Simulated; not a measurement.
NaH4IO2 in space group P-1 (No. 2; Pearson symbol aP16) at seven volumes, DFT-LDA with PAW potentials, shape and atoms relaxed at each. One row is withheld.

| V (Å³/atom) | P (GPa) | gap on the k-mesh (eV) |
|---|---|---|
| 12.507 | 2.27 | 3.97 |
| 12.920 | 1.39 | 3.93 |
| 13.332 | 0.64 | 3.86 |
| 13.744 | 0.00 | 3.79 |
| 14.157 | ? | ? |
| 14.569 | -0.98 | 3.64 |
| 14.981 | -1.33 | 3.56 |

Task: Fit the shown pressures and predict the withheld one.

Result: P = (3/2)B₀(x^(7/2) − x^(5/2))[1 + (3/4)(B′ − 4)(x − 1)] with x = (V₀/V)^(2/3). Least squares on the six rows gives V₀ = 13.748 Å³/atom, B₀ = 19.2 GPa, B′ = 4.79. At V = 14.157, x = 0.9806 and P = -0.52 GPa. The run itself gave -0.54 GPa.

Task: Do the same for the gap.

Result: A parabola in y = ln(V/V₀) gives E_g = 3.79 + (-2.3)y + (-5)y² eV; at y = 0.0293 that is 3.72 eV. The run gave 3.71 eV.

The workflow started from a Materials Project entry (that database holds measured and hypothetical structures alike); the Crystallography Open Database files this formula in space group No. 2, but the cells were not matched. Its standing as an ambient phase is unchecked. Symmetry was held in the LDA relaxation; of distortions, only those at the zone centre were tested. A crystal of weakly bound layers computed without a dispersion correction: the cell and the soft elastic constants depend strongly on that. Scalar-relativistic: spin–orbit coupling is off unless named, which matters more the heavier the elements.

Potentials: the later of the program's two PAW sets.
